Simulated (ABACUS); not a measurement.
Band structure of ZnO (P6_3mc, 4 atoms in the cell; from Materials Project mp-2133).

```
ZnO
1.0
    3.23735     0.00000     0.00000
   -1.61868     2.80363     0.00000
    0.00000     0.00000     5.22206
Zn O
2 2
Cartesian
  1.61868   0.93454   2.61411
  0.00000   1.86909   0.00308
  1.61868   0.93454   4.59395
  0.00000   1.86909   1.98292
```

Computed with PBE, PseudoDojo 0.5 standard norm-conserving PBE (tails mended) pseudopotentials (plane waves; ABACUS 3.10.1).

Settings: KPT = Gamma 6 6 4 0 0 0; basis_type = pw; ecutwfc = 84 Ry; smearing_method = gaussian; smearing_sigma = 0.00146997 Ry; potentials = PseudoDojo 0.5 standard norm-conserving PBE (tails mended); symmetry = 1; symmetry_prec = 1e-05; ks_solver = cg; scf_nmax = 100; scf_thr = 1.0e-09 Ry; mixing_type = broyden.

The structure comes from a collection of computed structures, made at another level of theory; the collection holds predicted forms beside known ones.

Predict the gap along the standard path and the places of the band edges.

The gap along the path is 0.87 eV, direct at Γ to within 0.01 eV.

Points are given in units of this cell's reciprocal vectors. Levels in eV from the top of the valence band on the SCF mesh, bands 23 to 30:
```csv
point,23,24,25,26,27,28,29,30
Γ (0 0 0),-0.79,-0.09,0.00,0.00,0.87,5.32,8.25,13.01
M (0.5 0 0),-2.83,-2.25,-1.29,-0.83,5.86,6.93,7.63,8.60
K (0.333 0.333 0),-3.54,-1.92,-1.92,-1.73,7.72,7.78,7.78,8.20
A (0 0 0.5),-0.39,-0.39,-0.39,-0.39,3.52,3.52,10.14,10.14
L (0.5 0 0.5),-1.50,-1.50,-1.37,-1.37,5.79,5.79,8.50,8.50
H (0.333 0.333 0.5),-2.69,-2.69,-1.25,-1.25,8.06,8.06,8.08,8.08
```

“Tails mended”: in these copies of the files the far tail of each local potential was reset to the Coulomb form.
